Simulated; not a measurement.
# Frozen-phonon scan for PtS (space group P4_2/mmc)

Starting cell, PtS (space group P4_2/mmc):

```
CELL_PARAMETERS angstrom
      6.89175     0.00000     0.00000
      3.44587     3.44587     0.00000
      0.00000     0.00000     6.04660
ATOMIC_POSITIONS crystal
  Pt 0.25000 0.00000 0.50000
  Pt 0.75000 0.00000 0.50000
  Pt 0.75000 0.50000 0.00000
  Pt 0.25000 0.50000 0.00000
  S  0.00000 0.00000 0.75000
  S  0.50000 0.00000 0.75000
  S  0.00000 0.00000 0.25000
  S  0.50000 0.00000 0.25000
```

The atoms are displaced by Q × the pattern below (from a DFPT mode at M = (0.5, 0.5, 0.0), largest move 1; Q in Å), at fixed cell. (q is in reciprocal vectors of the primitive cell; the cell shown is doubled to hold the pattern.)

```csv
atom,x,y,z
Pt1,0.000,-1.000,0.000
Pt2,0.000,1.000,0.000
Pt3,1.000,0.000,0.000
Pt4,-1.000,0.000,0.000
```

Atoms not listed stay in place.

Computed with LDA (plane waves to 420 eV, PAW, scalar-relativistic). k mesh 10×10×6 (Γ-centred), Fermi-Dirac smearing 0.05 eV. The energy includes the smearing's −TS. Stress and pressure are positive under compression. PtS is run without spin polarisation. PtS was relaxed with its symmetry unable to fall. Spin-orbit coupling is left out, though Pt is heavy. ΔE is measured from the undisplaced structure.

```json
[
 {"Q (Å)": "-0.110", "ΔE (meV/cell)": "1.0", "−dE/dQ from forces (eV/Å)": "0.077", "P (GPa)": "-0.39"},
 {"Q (Å)": "-0.092", "ΔE (meV/cell)": "0.0", "−dE/dQ from forces (eV/Å)": "0.034", "P (GPa)": "-0.28"},
 {"Q (Å)": "-0.073", "ΔE (meV/cell)": "-0.4", "−dE/dQ from forces (eV/Å)": "0.008", "P (GPa)": "-0.18"},
 {"Q (Å)": "-0.055", "ΔE (meV/cell)": "-0.4", "−dE/dQ from forces (eV/Å)": "-0.006", "P (GPa)": "-0.11"},
 {"Q (Å)": "-0.037", "ΔE (meV/cell)": "-0.2", "−dE/dQ from forces (eV/Å)": "-0.009", "P (GPa)": "-0.05"},
 {"Q (Å)": "-0.018", "ΔE (meV/cell)": "-0.1", "−dE/dQ from forces (eV/Å)": "-0.006", "P (GPa)": "-0.02"},
 {"Q (Å)": "0.000", "ΔE (meV/cell)": "0.0", "−dE/dQ from forces (eV/Å)": "0.000", "P (GPa)": "-0.01"},
 {"Q (Å)": "0.018", "ΔE (meV/cell)": "-0.1", "−dE/dQ from forces (eV/Å)": "0.006", "P (GPa)": "-0.02"},
 {"Q (Å)": "0.037", "ΔE (meV/cell)": "-0.2", "−dE/dQ from forces (eV/Å)": "0.009", "P (GPa)": "-0.05"},
 {"Q (Å)": "0.055", "ΔE (meV/cell)": "-0.4", "−dE/dQ from forces (eV/Å)": "0.006", "P (GPa)": "-0.11"},
 {"Q (Å)": "0.073", "ΔE (meV/cell)": "-0.4", "−dE/dQ from forces (eV/Å)": "-0.008", "P (GPa)": "-0.18"},
 {"Q (Å)": "0.092", "ΔE (meV/cell)": "0.0", "−dE/dQ from forces (eV/Å)": "-0.034", "P (GPa)": "-0.28"},
 {"Q (Å)": "0.110", "ΔE (meV/cell)": "1.0", "−dE/dQ from forces (eV/Å)": "-0.077", "P (GPa)": "-0.39"}
]
```

Read from the data:

| Item | Result |
|---|---|
| Energy at Q = 0.110 Å | 1.0 meV/cell |
| Space group of the distorted cell | P4_2/mnm (No. 136), lowered from P4_2/mmc |
| Symmetry of the curve | even: the same for both signs |
| Harmonic wavenumber from the curvature (finite differences) | 11i cm⁻¹ |

(A displaced cell: forces are minus the slopes of the energy, force constants its curvatures, and phonons follow from these.)
